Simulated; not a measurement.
Si (diamond, Fd-3m) at seven volumes, PBEsol in a plane-wave PAW code, scaled uniformly. One row is withheld.

```tsv
V (Å³/atom)	P (GPa)	gap on the k-mesh (eV)
18.249	10.78	0.28
18.851	6.61	0.35
19.452	3.05	0.42
20.054	0.00	0.47
20.655	-2.60	0.53
21.257	-4.82	0.58
21.859	?	?
```

Task: Fit the shown pressures and predict the withheld one.

Result: P = (3/2)B₀(x^(7/2) − x^(5/2))[1 + (3/4)(B′ − 4)(x − 1)] with x = (V₀/V)^(2/3). Least squares on the six rows gives V₀ = 20.055 Å³/atom, B₀ = 93.6 GPa, B′ = 4.21. At V = 21.859, x = 0.9442 and P = -6.73 GPa. The run itself gave -6.71 GPa.

Task: Do the same for the gap.

Result: A parabola in y = ln(V/V₀) gives E_g = 0.47 + (1.9)y + (-2)y² eV; at y = 0.0861 that is 0.62 eV. The run gave 0.62 eV.

The PBEsol relaxation kept the symmetry of its start.

Potentials: the later of the program's two PAW sets.
